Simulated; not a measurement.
Si3B4 and its competing phases

Theory: DFT PBE, scalar-relativistic, plane waves, PAW. Settings: cutoff 420 eV, Γ-centred meshes spaced at most about 0.3 Å⁻¹, and about 0.25 Å⁻¹ or finer for metals (2π included), Gaussian smearing. No spin polarisation.

Energies over the elements count from the elements' standard structures at the same level, with no fitted energy shifts.

All energies are static (0 K, no zero-point motion).

The competitors are the elements and 2 reference phases of this chemical system (from databases or known types: SiB3, SiB6), relaxed at the same level; other known phases may be missing.

The candidate was reached from: random cell.

```cif
data_structure
_symmetry_space_group_name_H-M 'Pm-3m'
_symmetry_Int_Tables_number 221
_cell_length_a 4.1425
_cell_length_b 4.1425
_cell_length_c 4.1425
_cell_angle_alpha 90.000
_cell_angle_beta 90.000
_cell_angle_gamma 90.000
_cell_volume 71.09
loop_
_atom_site_label
_atom_site_type_symbol
_atom_site_symmetry_multiplicity
_atom_site_Wyckoff_symbol
_atom_site_fract_x
_atom_site_fract_y
_atom_site_fract_z
_atom_site_occupancy
Si1 Si 3 c 0.00000 0.50000 0.50000 1
B1 B 3 d 0.50000 0.00000 0.00000 1
B2 B 1 a 0.00000 0.00000 0.00000 1
```

The lowest competing mixture at this composition:

| phase | space group | source | share of atoms | ΔE_f (eV/atom) |
| --- | --- | --- | --- | --- |
| Si | - | element | 0.2381 | -0.0007 |
| SiB3 | Imma (No. 74) | Materials Project | 0.7619 | -0.040 |

The lowest database cell of Si (-0.0007) lies slightly below the reference, hence the non-zero entry.

Q: What are the hull's energy here, the candidate's formation energy and its margin?

A: The hull lies at -0.031 eV/atom, the weighted sum of the last column. The candidate has 0.807 eV/atom, which is 0.84 eV/atom above it. The candidate matches no cell in the subsets of the Crystallography Open Database and the Materials Project at hand. A phase this far over the hull is unlikely to be made.
